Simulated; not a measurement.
SiGe as an ordered superlattice (five atomic layers of Si, then five of Ge, stacked along c of a diamond-type lattice; space group I-4m2, No. 119; Pearson symbol tI20) at seven volumes, r²SCAN (plane waves, PAW), shape and atoms relaxed at each. One row is withheld.

```tsv
V (Å³/atom)	P (GPa)	gap on the k-mesh (eV)
19.477	9.80	0.36
20.119	5.99	0.42
20.761	2.75	0.47
21.403	0.00	0.52
22.045	-2.33	0.57
22.687	-4.29	0.60
23.330	?	?
```

Problem. Fit the shown pressures and predict the withheld one.

Solution. Third-order Birch–Murnaghan: P = (3/2)B₀(x^(7/2) − x^(5/2))[1 + (3/4)(B′ − 4)(x − 1)] with x = (V₀/V)^(2/3). Least squares on the six rows gives V₀ = 21.404 Å³/atom, B₀ = 84.08 GPa, B′ = 4.48. At V = 23.330, x = 0.9442 and P = -5.98 GPa. The run itself gave -5.95 GPa.

Problem. Do the same for the gap.

Solution. A parabola in y = ln(V/V₀) gives E_g = 0.52 + (1.5)y + (-2)y² eV; at y = 0.0862 the fit, before its coefficients are rounded as here, gives 0.64 eV. The run gave 0.63 eV.

The start of the workflow was typed in or built on a structure type; neither database checked (COD, Materials Project) lists it. Its standing as an ambient phase is unchecked. Symmetry was held in the r²SCAN relaxation; whether a distortion lowers the energy is not shown. Scalar-relativistic: spin–orbit coupling is off unless named, which matters more the heavier the elements.

Potentials: the later of the program's two PAW sets.
